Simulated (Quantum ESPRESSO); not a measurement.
Field gradients of NaLaS₂ from a PBE PAW density (pw.x of a modified build of Quantum ESPRESSO, JTH datasets) with the all-electron reconstruction of Petrilli and co-workers. The input of pw.x:

```
&CONTROL
  calculation = 'scf'
  prefix = 'x'
  pseudo_dir = './pseudo'
  outdir = './out'
  tprnfor = .true.
/
&SYSTEM
  ibrav = 0
  nat = 4
  ntyp = 3
  ecutwfc = 60
  ecutrho = 240
  occupations = 'fixed'
  nbnd = 20
/
&ELECTRONS
  conv_thr = 1e-11
/
ATOMIC_SPECIES
Na 22.990 Na.GGA_PBE-JTH.UPF
La 138.905 La.GGA_PBE-JTH.UPF
S 32.060 S.GGA_PBE-JTH.UPF
CELL_PARAMETERS angstrom
    2.108520050062     1.217354618495     6.617157000000
   -2.108520050062     1.217354618495     6.617157000000
    0.000000000000    -2.434709236990     6.617157000000
ATOMIC_POSITIONS crystal
Na     0.500000000000     0.500000000000     0.500000000000
La     0.000000000000     0.000000000000     0.000000000000
S      0.745636000000     0.745636000000     0.745636000000
S      0.254364000000     0.254364000000     0.254364000000
K_POINTS automatic
6 6 6 0 0 0
```
The geometry is a computed Materials Project entry, not a measured one. It is NaLaS2 in R-3m; whether this form has been observed was not checked. Stability against distortions was not tested. The run has no spin polarisation.

Vzz is the sum of three terms, each taken along its main axis: the smooth valence density, the ions (nucleus and frozen core) with the augmentation charges of all other spheres, and the all-electron minus smooth density in the atom's own sphere. The split hangs on the datasets.  Cores are frozen. La had no test against all-electron runs. Spin–orbit coupling is left out, a limit on La.

```csv
site,smooth valence density,ions and other spheres,own sphere,Vzz (a.u.)
La (atom 2),0.097,-0.101,___,___
```

Q: Fill in the missing entries.

A: 
- La (atom 2), own sphere: 0.561
- La (atom 2), Vzz (a.u.): 0.557
